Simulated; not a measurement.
Given:

SrTiO3:
```cif
data_O3SrTi
_chemical_formula_sum 'Sr1 Ti1 O3'
_space_group_name_H-M_alt 'P 1'
_space_group_IT_number 1
_cell_length_a 3.85481
_cell_length_b 3.85481
_cell_length_c 3.85481
_cell_angle_alpha 90.000
_cell_angle_beta 90.000
_cell_angle_gamma 90.000
loop_
_space_group_symop_operation_xyz
  'x, y, z'
loop_
_atom_site_label
_atom_site_type_symbol
_atom_site_fract_x
_atom_site_fract_y
_atom_site_fract_z
_atom_site_occupancy
Sr1 Sr 0.00000 0.00000 0.00000 1
Ti1 Ti 0.50000 0.50000 0.50000 1
O1 O 0.50000 0.00000 0.50000 1
O2 O 0.00000 0.50000 0.50000 1
O3 O 0.50000 0.50000 0.00000 1
```

This is the LDA-relaxed structure.

Question: All from plane-wave PAW LDA, unless another level is named. Estimate the electron effective mass, band 1 of 3 at the edge.

Answer: 5.6 along [100], 0.79 along [110], 0.62 along [111] (mₑ).

Question: Predict the smallest direct gap on the standard path.

Answer: 2.17 eV.

Question: Give the formation energy from the elements (no fitted shifts).

Answer: -3.37 eV/atom.

Question: Give the electron effective mass, band 2 of 3 at the edge.

Answer: 0.36 along [100], 0.58 along [110], 0.48 along [111] (mₑ).

Space group Pm-3m (cubic perovskite). The LDA relaxation kept the symmetry of its start. At this level the phase is dynamically unstable (imaginary phonons). The run is not spin-polarised. The references are the lowest solids computed at this level, not always the standard phases (solids in place of the gases). Spin–orbit coupling is left out wherever it is not named.

Potentials: the earlier of the program's two PAW sets. The files were generated under PBE; for other functionals the program regenerates the frozen cores, and for LDA and PBEsol the local potential too.
